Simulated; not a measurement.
TaRu (CsCl type, Pm-3m), a = 3.1733 Å, b = 3.1733 Å, c = 3.1733 Å, α = 90.00°, β = 90.00°, γ = 90.00°.

Relaxed with PBE.

Tabulate the valence density and the electron localisation function along the shortest Ta–Ru contact (2.75 Å), the unnamed program at the PBE level (PAW).



| distance from Ta (Å) | density (e/Å³) | ELF |
|---|---|---|
| 0.27 | 4.28 | 0.29 |
| 0.41 | 4.52 | 0.59 |
| 0.55 | 3.85 | 0.73 |
| 0.69 | 2.64 | 0.71 |
| 0.82 | 1.48 | 0.54 |
| 0.96 | 0.74 | 0.30 |
| 1.10 | 0.45 | 0.19 |
| 1.24 | 0.36 | 0.22 |
| 1.37 | 0.35 | 0.30 |
| 1.51 | 0.41 | 0.31 |
| 1.65 | 0.55 | 0.30 |
| 1.79 | 0.88 | 0.37 |
| 1.92 | 1.74 | 0.51 |
| 2.06 | 3.44 | 0.65 |
| 2.20 | 5.75 | 0.70 |
| 2.34 | 8.01 | 0.65 |
| 2.47 | 9.45 | 0.48 |

The density is the valence pseudo-density with augmentation charge, so density and ELF within about 1 Å of a nucleus are not all-electron values.

The workflow started from a Materials Project entry (that database holds measured and hypothetical structures alike); the Crystallography Open Database files this formula in space group No. 221, but the cells were not matched. Whether it is the stable phase at ambient conditions was not checked. The PBE relaxation kept the symmetry of its start. At this level the phase is mechanically unstable. The run is not spin-polarised. Scalar-relativistic: spin–orbit coupling is off unless named, which matters more the heavier the elements.

Potentials: the later of the program's two PAW sets.
